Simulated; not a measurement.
hypothetical BAs (space group P6_422)

```yaml
crystal:
  lattice:
    - [3.42904, 0.00000, 0.00000]
    - [-1.71452, 2.96963, 0.00000]
    - [0.00000, 0.00000, 7.40310]
  atoms:
    - { symbol: B, position: [0.00000, 0.50000, 0.33333] }
    - { symbol: B, position: [0.50000, 0.50000, 0.66667] }
    - { symbol: B, position: [0.50000, 0.00000, 0.00000] }
    - { symbol: As, position: [0.00000, 0.50000, 0.83333] }
    - { symbol: As, position: [0.50000, 0.50000, 0.16667] }
    - { symbol: As, position: [0.50000, 0.00000, 0.50000] }
```

The slice is a (0001) plane (indices of the conventional cell) through the point (0.000, 0.500, 0.833) (fractional), spanned by u = [110] and v = [1 -1 0] in vectors of this cell: u (3.43 Å) and v (5.94 Å, at 90° to u). It covers one period; positions are fractions (u, v).

Computed with PBEsol (plane waves to 420 eV, PAW, scalar-relativistic). k mesh 11×11×5. These are valence fields of a PAW run, semicore shells included where kept as valence: close to a nucleus they are smooth pseudo fields. BAs was placed on the given prototype; in this space group it isn't among the measured cells at hand, so it is a hypothetical phase, unless it forms under other conditions; the measured ambient cells at hand have space group No. 216. BAs was relaxed with its symmetry unable to fall. The relaxation of BAs began in P3_121 and ended in this group.

**Question.** Predict the map of the valence electron density on the slice.

**Answer.** 
```
v \ u  0.00  0.17  0.33  0.50  0.67  0.83
-----  ----  ----  ----  ----  ----  ----
0.88    0.1  -0.3  -0.7  -0.9  -0.7  -0.2
0.75   -0.8  -1.0  -1.0  -0.8  -0.7  -0.7
0.62   -0.9  -0.7  -0.3   0.1  -0.2  -0.7
0.50   -0.7  -0.4   0.6   1.5   0.6  -0.4
0.38   -0.9  -0.7  -0.2   0.1  -0.3  -0.7
0.25   -0.8  -0.7  -0.7  -0.8  -1.0  -1.0
0.12    0.1  -0.2  -0.7  -0.9  -0.7  -0.3
0.00    1.5   0.6  -0.4  -0.7  -0.4   0.6
```

Values: log₁₀ of the valence density in e/Å³. The scale is logarithmic, as a density can span decades between atoms and voids.
